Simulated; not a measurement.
Input:

Input:
```yaml
crystal:
  lattice:
    - [2.9808117999, 0.0, 0.0]
    - [-1.4904058999, 2.5814587426, 0.0]
    - [0.0, 0.0, 2.8471463827]
  atoms:
    - { symbol: Pt, position: [0.0, 0.0, 0.0] }
    - { symbol: C, position: [0.3333333333, 0.6666666667, 0.5] }
kpoints:
  mp_grid: { grid: [23, 23, 21] }
hamiltonian:
  xc: pbesol
  pseudopotentials: { paw: { folder: ./paw }, kind: paw }
scf:
  occupations: { method: fermi_dirac, width: 0.1 }
elastic: { mode: relaxed_ion, stencil: two_point, amplitude: 0.005, f_tol: 0.0005 }
```

Output (shortened):

```
Pseudopotential: Pt, paw, valence charge 18
Pseudopotential: C, paw, valence charge 4
Functional definition: PBEsol
Crystal: 2 atoms, lattice volume = 21.908 Å³
Basis set: ecut = 420 eV, 405 PW (Γ), exchange–correlation on 48×48×40 points (8 copies of the dense FFT grid, shifted against one another)
Bands: 15, of which v1, the nominal top of the filled ones, is band 11 counted from 1 (10 counted from 0)
Symmetry: 12 space group operations
Space group: P-6m2 (ITA 187), of the structure as read, at distance tolerance 2.8e-5 Å
k-points: 616 of 11109 (time reversal used)
SCF 1 converged in 10 iterations: F = -12629.104760 eV  dr2 = 2.05e-14
Crystal: 2 atoms, lattice volume = 21.799 Å³
Symmetry: 4 space group operations
k-points: 1584 of 11109 (time reversal used)
SCF 2 converged in 9 iterations: F = -12629.103925 eV  dr2 = 6.22e-15
relax step   1: F+E_penalty+E_count = -12629.10392507 eV  Δ(F+E_penalty+E_count) = +0.000e0 eV  max|allowed force component| = 8.572e-3 eV/Å  Δτ_max = 0.0000 Å  (9 SCF iters, accepted)
Crystal: 2 atoms, lattice volume = 21.799 Å³
SCF 3 converged in 10 iterations: F = -12629.103929 eV  dr2 = 0.0
relax step   2: F+E_penalty+E_count = -12629.10392887 eV  Δ(F+E_penalty+E_count) = -3.802e-6 eV  max|allowed force component| = 6.584e-3 eV/Å  Δτ_max = 0.0003 Å  (10 SCF iters, accepted)
Crystal: 2 atoms, lattice volume = 21.799 Å³
SCF 4 converged in 7 iterations: F = -12629.103934 eV  dr2 = 1.45e-15
relax step   3: F+E_penalty+E_count = -12629.10393434 eV  Δ(F+E_penalty+E_count) = -5.474e-6 eV  max|allowed force component| = 6.645e-6 eV/Å  Δτ_max = 0.0008 Å  (7 SCF iters, accepted)
Crystal: 2 atoms, lattice volume = 21.799 Å³
SCF 5 converged in 9 iterations: F = -12629.103934 eV  dr2 = 1.77e-16
Crystal: 2 atoms, lattice volume = 22.018 Å³
SCF 6 converged in 9 iterations: F = -12629.104359 eV  dr2 = 9.39e-15
relax step   1: F+E_penalty+E_count = -12629.10435946 eV  Δ(F+E_penalty+E_count) = +0.000e0 eV  max|allowed force component| = 7.035e-3 eV/Å  Δτ_max = 0.0000 Å  (9 SCF iters, accepted)
Crystal: 2 atoms, lattice volume = 22.018 Å³
SCF 7 converged in 7 iterations: F = -12629.104366 eV  dr2 = 2.12e-15
relax step   2: F+E_penalty+E_count = -12629.10436606 eV  Δ(F+E_penalty+E_count) = -6.596e-6 eV  max|allowed force component| = 3.876e-4 eV/Å  Δτ_max = 0.0009 Å  (7 SCF iters, accepted)
Crystal: 2 atoms, lattice volume = 22.018 Å³
SCF 8 converged in 9 iterations: F = -12629.104366 eV  dr2 = 2.08e-16
Crystal: 2 atoms, lattice volume = 21.799 Å³
SCF 9 converged in 9 iterations: F = -12629.103696 eV  dr2 = 6.35e-15
Crystal: 2 atoms, lattice volume = 22.018 Å³
SCF 10 converged in 6 iterations: F = -12629.103971 eV  dr2 = 1.73e-14
Crystal: 2 atoms, lattice volume = 21.908 Å³
Symmetry: 2 space group operations
k-points: 2904 of 11109 (time reversal used)
SCF 11 converged in 8 iterations: F = -12629.104671 eV  dr2 = 1.91e-14
relax step   1: F+E_penalty+E_count = -12629.10467067 eV  Δ(F+E_penalty+E_count) = +0.000e0 eV  max|allowed force component| = 4.115e-4 eV/Å  Δτ_max = 0.0000 Å  (8 SCF iters, accepted)
Crystal: 2 atoms, lattice volume = 21.908 Å³
SCF 12 converged in 9 iterations: F = -12629.104671 eV  dr2 = 5.95e-17
Crystal: 2 atoms, lattice volume = 21.908 Å³
SCF 13 converged in 8 iterations: F = -12629.104671 eV  dr2 = 1.91e-14
relax step   1: F+E_penalty+E_count = -12629.10467067 eV  Δ(F+E_penalty+E_count) = +0.000e0 eV  max|allowed force component| = 4.115e-4 eV/Å  Δτ_max = 0.0000 Å  (8 SCF iters, accepted)
Crystal: 2 atoms, lattice volume = 21.908 Å³
SCF 14 converged in 9 iterations: F = -12629.104671 eV  dr2 = 6.11e-17
SCF converged after 10 iterations
Free energy (F): -12629.104760 eV
Harris-Foulkes:  -12629.104760 eV  (|F-HF|=1.82e-12)
Internal energy: -12629.077160 eV  (E = F + TS)
E sigma→0 (E₀):  -12629.090960 eV
Entropy (-TS):   -0.027600 eV (-13.800 meV/atom)
Fermi energy:    20.174141 eV
--- Per-component energies (eV) ---
  E_band       = -158.250081
  E_kinetic    = 677.883194
  E_local      = -1701.575251  (includes V_loc(G=0)·N_el)
  E_nonlocal   = 231.398093
  E_hartree    = 644.012561
  E_xc         = -276.558624
  E_vxc        = -327.219402  (∫ρ·V_xc dr)
  E_paw        = -9441.172007  (= ΣΔE_a)
  E_vpaw       = -326.762978  (= ΣTr[D̂ρ^β])
  E_aug_tail   = 0.001134  (compensation charges beyond the density's cutoff)
  E_ewald      = -2763.374392
  E_core_change = 0.308132  (= ΣΔE_core)
  E_smearing   = -0.027600  (= −TS)
  E_closure    = 0.000000  (closes the sum)
  Σ components = -12629.104760   (vs F -12629.104760, Δ=0.00e0)
--- Forces (eV/Å), atoms counted from 1 ---
  atom   1  Pt     0.00000000     0.00000000     0.00000000
  atom   2  C      0.00000000     0.00000000     0.00000000
  max |Σ_I F_I| component: 1.01e-15 eV/Å
--- Stress (GPa, compression-positive) ---
        0.305751       0.000000       0.000000
        0.000000       0.305751       0.000000
        0.000000       0.000000       0.183686
  P = ⅓ Tr σ = 0.2651 GPa (2.651 kbar)
--- Band table (eV; the first three rows and the last of 616) ---
  k-point 0: bands = ["-79.5013", "-33.6553", "-33.5026", "-33.5026", "4.7396", "13.4527", "14.3114", "14.3114", "17.5867", "17.5867", "19.0738", "22.5961", "22.5961", "24.4888", "32.4154"]
  k-point 1: bands = ["-79.5011", "-33.6598", "-33.5022", "-33.5022", "4.7856", "13.4535", "14.3296", "14.3296", "17.5183", "17.5183", "18.9730", "22.6220", "22.6220", "24.5724", "32.5288"]
  k-point 2: bands = ["-79.5006", "-33.6730", "-33.5011", "-33.5011", "4.9224", "13.4438", "14.3830", "14.3830", "17.3291", "17.3291", "18.7154", "22.6820", "22.6820", "24.7966", "32.8466"]
  k-point 615: bands = ["-79.4851", "-33.8260", "-33.6098", "-33.5931", "8.3295", "11.6164", "12.8538", "16.1193", "16.4731", "18.6712", "20.6756", "21.7576", "24.4175", "24.6013", "26.3759"]
--- Elastic constants: 3 strain directions × 2 members + reference (group order 12) ---
  dense FFT box of the reference and of every strained cell: 24×24×20
  strains applied: 11, 33, 23; error gains …
  C = ∂σ_k/∂η_j (tension-positive GPa; Voigt order 11 22 33 23 13 12):
       356.484    230.073    215.087      0.000      0.000      0.000
       230.073    356.484    215.087      0.000      0.000      0.000
       214.925    214.925    542.794      0.000      0.000      0.000
         0.000      0.000      0.000     52.595      0.000      0.000
         0.000      0.000      0.000      0.000     52.595      0.000
         0.000      0.000      0.000      0.000      0.000     63.206
  reference stress σ⁰ (GPa):     -0.306     -0.306     -0.184      0.000      0.000      0.000
  moduli (Voigt/Reuss/Hill, GPa): K = 286.21/278.19/282.20   G = 73.39/64.71/69.05   E = 191.53   ν = 0.387
  mechanically stable: yes (min eigenvalue of sym C = 52.60 GPa)
  strain η (Voigt 11):  stress-route row diagonal C_11 = 356.48 GPa, energy-path curvature d²(F+E_count+ΔE)/dδ²/Ω₀ = 356.41 GPa
         δ    σ_11 (GPa)             F (eV)   n_scf  n_hpsi   n_pw
    -5.000e-3      -2.1181      -12629.1039343       9  394340    439   relax 3 steps, max|allowed force component| 6.64e-6 eV/Å
     5.000e-3       1.4468      -12629.1043661       9  394026    442   relax 2 steps, max|allowed force component| 3.88e-4 eV/Å
  strain η (Voigt 33):  stress-route row diagonal C_33 = 542.79 GPa, energy-path curvature d²(F+E_count+ΔE)/dδ²/Ω₀ = 542.66 GPa
         δ    σ_33 (GPa)             F (eV)   n_scf  n_hpsi   n_pw
    -5.000e-3      -2.9503      -12629.1036959       9  164596    439   relax 0 steps, max|allowed force component| 3.15e-16 eV/Å
     5.000e-3       2.4776      -12629.1039708       6  136001    444   relax 0 steps, max|allowed force component| 5.83e-16 eV/Å
  strain η (Voigt 23):  stress-route row diagonal C_44 = 52.60 GPa, energy-path curvature d²(F+E_count+ΔE)/dδ²/Ω₀ = 52.65 GPa
         δ    σ_23 (GPa)             F (eV)   n_scf  n_hpsi   n_pw
    -5.000e-3      -0.2630      -12629.1046707       9  725059    442   relax 1 steps, max|allowed force component| 4.11e-4 eV/Å
     5.000e-3       0.2630      -12629.1046707       9  725106    442   relax 1 steps, max|allowed force component| 4.11e-4 eV/Å
```

Cost: around 13 core-minutes (rough) on shared cores.

The start of the workflow was typed in or built on a structure type; neither database checked (COD, Materials Project) lists it. Whether it is the stable phase at ambient conditions was not checked. The cell was relaxed with PBEsol under the symmetry of its start. At this level the phase is dynamically unstable (imaginary phonons). No spin polarisation was allowed. Its formation energy is positive at this level, so the cell may be metastable or incomplete. As this level gives no gap, shear constants depend on the k-mesh and smearing (Fermi–Dirac, 0.1 eV here). On the denser mesh and wider smearing of the elastic run this cell carries a stress of 0.3 GPa. Spin–orbit coupling is left out wherever it is not named.

Potentials: the earlier of the program's two PAW sets. The files were generated under PBE; for other functionals the program regenerates the frozen cores, and for LDA and PBEsol the local potential too.

The program is a plane-wave DFT code.
